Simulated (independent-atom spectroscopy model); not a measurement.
## CsInI₄: electron backscattering and penetration

Material: CsInI₄, density 4.217 g/cm³ (from a DFT-relaxed cell). Monte Carlo simulation with 6000 electron tracks, free-atom Dirac elastic cross sections and the Joy-Luo stopping power; no straggling, secondaries or channelling.

Beam tilt 30° from the normal.

```tsv
beam (keV)	backscatter coefficient	mean exit energy / beam energy	depth holding 99 % of tracks (nm)	median deposition depth (nm)	radius holding 90 % of exits (nm)
7	0.44	0.75	430	120	220
15	0.44	0.76	1400	400	760
20	0.47	0.76	2200	630	1200
```

Run: 1.2 s of CPU time on 1 thread of Intel(R) Xeon(R) Processor @ 2.60GHz (shared host), peak memory 0.87 GiB.
